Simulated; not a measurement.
**Computed properties of Ga₂CoO₄**

Ga$_{2}$CoO$_{4}$:
```
Ga2CoO4
1.0
    0.00000     4.16852     4.16852
    4.16852     0.00000     4.16852
    4.16852     4.16852     0.00000
Ga Co O
4 2 8
Direct
  0.37500   0.87500   0.37500
  0.87500   0.37500   0.37500
  0.37500   0.37500   0.37500
  0.37500   0.37500   0.87500
  0.75000   0.75000   0.75000
  0.00000   0.00000   0.00000
  0.13673   0.13673   0.13673
  0.61327   0.61327   0.16018
  0.13673   0.58982   0.13673
  0.16018   0.61327   0.61327
  0.58982   0.13673   0.13673
  0.61327   0.16018   0.61327
  0.13673   0.13673   0.58982
  0.61327   0.61327   0.61327
```
The run is spin-polarised; directions of the spins, atom by atom: 0 0 0 0 ↓ ↑ 0 0 0 0 0 0 0 0.

Space group Fd-3m (No. 227), ordered normal spinel (all Co on tetrahedral sites, all Ga on octahedral ones; real samples are largely inverse, with Co and Ga mixed over the sites); conventional cell a = b = c = 8.337 Å, α = β = γ = 90.00°.

Method: r²SCAN in a plane-wave PAW code. Geometry: relaxed at this level of theory. Other levels are named where they apply.

**Cell and energy**

- Volume per atom: 10.35 Å³
- Density: 6.01 g/cm³
- Formation energy from the elements (no fitted shifts): -175 kJ/mol-atom

**Electronic structure**

- Band gap = 1.67 eV (indirect)
- Valence-band maximum = at X
- Conduction-band minimum = at Γ
- Smallest direct gap on the standard path = 1.91 eV

**Magnetism**

* **Magnetic order**: antiferromagnetic
* **Net moment**: 0.00 μB per atom

The workflow started from a Materials Project entry (that database holds measured and hypothetical structures alike); the Crystallography Open Database copy checked does not list it. Its standing as an ambient phase is unchecked. Symmetry was held in the r²SCAN relaxation, as lowered by the spin order; whether a distortion lowers the energy is not shown. Spin order of the final state: antiferromagnetic, chosen from 2 collinear starts compared on coarse meshes (ties went to the first, and starts can fall back to one state), not a proven ground state. Other orbital occupations within this spin state were not tried. No Hubbard U is applied. Point labels and valley counts follow the cell and symmetry of the run, lower than the named group. The references are the lowest solids computed at this level, not always the standard phases (solids in place of the gases). Scalar-relativistic: spin–orbit coupling is off unless named, which matters more the heavier the elements.

Potentials: the later of the program's two PAW sets.
